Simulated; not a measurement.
# Ge4Pd and its competing phases

Computed with an electronic-structure code, DFT PBE, scalar-relativistic, plane waves, PAW. Settings: cutoff 420 eV, Γ-centred meshes spaced at most about 0.3 Å⁻¹, and about 0.25 Å⁻¹ or finer for metals (2π included), Gaussian smearing. No spin polarisation.

Formation energies are uncorrected and refer to the elements' standard structures at the same level.

These are static total energies at zero pressure.

The competitors are the elements and 5 reference phases of this chemical system (from databases or known types: Ge8Pd21, GePd, GePd2, GePd3, GePd5), relaxed at the same level; other known phases may be missing.

The candidate was reached from: random cell.

```cif
data_structure
_symmetry_space_group_name_H-M 'P 1'
_symmetry_Int_Tables_number 1
_cell_length_a 5.1573
_cell_length_b 5.1573
_cell_length_c 5.1573
_cell_angle_alpha 109.471
_cell_angle_beta 109.471
_cell_angle_gamma 109.471
_cell_volume 105.59
loop_
_atom_site_label
_atom_site_type_symbol
_atom_site_fract_x
_atom_site_fract_y
_atom_site_fract_z
_atom_site_occupancy
Ge1 Ge 0.50000 0.50000 0.50000 1
Ge2 Ge 0.00000 0.00000 0.50000 1
Ge3 Ge 0.00000 0.50000 0.00000 1
Ge4 Ge 0.50000 0.00000 0.00000 1
Pd1 Pd 0.00000 0.00000 0.00000 1
```

Q: Where does it stand against these competitors?

A: Not stable. Its formation energy is 0.246 eV/atom. The lowest competing mixture at this composition is this:

| phase | space group | source | share of atoms | ΔE_f (eV/atom) |
| --- | --- | --- | --- | --- |
| Ge | - | element | 0.6000 | -0.0032 |
| GePd | Pnma (No. 62) | Materials Project | 0.4000 | -0.456 |

The lowest database cell of Ge (-0.0032) lies slightly below the reference, hence the non-zero entry.

The mixture lies at -0.184 eV/atom, and the candidate lies 0.43 eV/atom above it. The candidate matches no cell in the subsets of the Crystallography Open Database and the Materials Project at hand. A phase this far over the hull is unlikely to be made.
